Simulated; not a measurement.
TiPbO3:
```xyz
5
Lattice="3.8392 0.0000 0.0000 0.0000 3.8392 0.0000 0.0000 0.0000 4.7802" Properties=species:S:1:pos:R:3 pbc="T T T"
Ti     1.9196     1.9196     2.2996
Pb     0.0000     0.0000     0.1913
O      1.9196     1.9196     4.0397
O      1.9196     0.0000     1.7683
O      0.0000     1.9196     1.7683
```

Relaxed with PBE. Special points in fractions of this cell's reciprocal vectors: Γ (0.000, 0.000, 0.000); X (0.000, 0.500, 0.000); M (0.500, 0.500, 0.000); Z (0.000, 0.000, 0.500); R (0.000, 0.500, 0.500); A (0.500, 0.500, 0.500).

Problem. List the band energies nearest the valence-band maximum at these points for plane-wave PAW PBE.

Solution. In eV from the valence-band maximum; about four levels below and three above (degenerate sets whole), none deeper than 8.9 eV; points with the same levels are listed once.

```csv
k,below,above
Γ,-2.35 -2.15 -1.17 -1.17,1.97 3.84 3.84
X,-2.45 -2.17 -2.15 0.00,2.89 3.20 3.43
M,-2.78 -2.78 -2.44 -2.32 -0.37,2.82 3.26 3.34 3.34
Z,-2.20 -1.32 -1.23 -1.23,1.97 2.72 4.02 4.02
R,-2.39 -1.93 -1.40 -0.91,3.03 3.51 4.04
A,-3.20 -1.23 -1.23 -0.38,2.98 2.98 3.65
```

Space group P4mm. Its axis ratio c/a = 1.25 departs by over 6 % from that of the usual cell of this phase: another minimum, or an error of the functional. The cell was relaxed with PBE under the symmetry of its start; its stability against distortions is not shown here. No spin polarisation was allowed. The volume moved by 18 % from the start of the relaxation. Spin–orbit coupling is left out wherever it is not named.

Potentials: the later of the program's two PAW sets.
